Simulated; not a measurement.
Relaxed FeS$_{2}$ (marcasite type, space group Pnnm):

```yaml
crystal:
  lattice:
    - [4.43883, 0.00000, 0.00000]
    - [0.00000, 5.40951, 0.00000]
    - [0.00000, 0.00000, 3.38961]
  atoms:
    - { symbol: Fe, position: [0.00000, 0.00000, 0.00000] }
    - { symbol: Fe, position: [0.50000, 0.50000, 0.50000] }
    - { symbol: S, position: [0.20628, 0.37518, 0.00000] }
    - { symbol: S, position: [0.70628, 0.12482, 0.50000] }
    - { symbol: S, position: [0.29372, 0.87518, 0.50000] }
    - { symbol: S, position: [0.79372, 0.62482, 0.00000] }
```

All values below come from PBE (plane waves to 420 eV, PAW, scalar-relativistic). k mesh 6×5×8 (Γ-centred), Fermi-Dirac smearing 0.05 eV. As the smearing reaches across the gap at some points, energies and forces of such displacements shift with the k mesh and the smearing. FeS2 is run without spin polarisation. FeS2 was relaxed with its symmetry unable to fall. Relaxed FeS2 has the space group of a phase filed in the COD or a table of measured cells, and wasn't matched to it further.

One atom of the cell was then moved (with its periodic images), all else fixed, and the forces (eV/Å) came out as:

| atom | Fx | Fy | Fz |
|---|---|---|---|
| Fe1 | 0.830 | 0.375 | 0.000 |
| Fe2 | 0.766 | -0.552 | 0.000 |
| S3 | -0.200 | -0.009 | 0.000 |
| S4 | 1.629 | 0.074 | 0.000 |
| S5 | -3.759 | 0.141 | 0.000 |
| S6 | 0.735 | -0.029 | 0.000 |

Q: Which atom was moved, and by which vector (Å)?

A: S5, by (0.28, 0.00, 0.00), 0.28 Å in all.

(For displaced atoms, the force is minus the slope of the energy, and its curvature is a force constant, which sets phonon frequencies.)
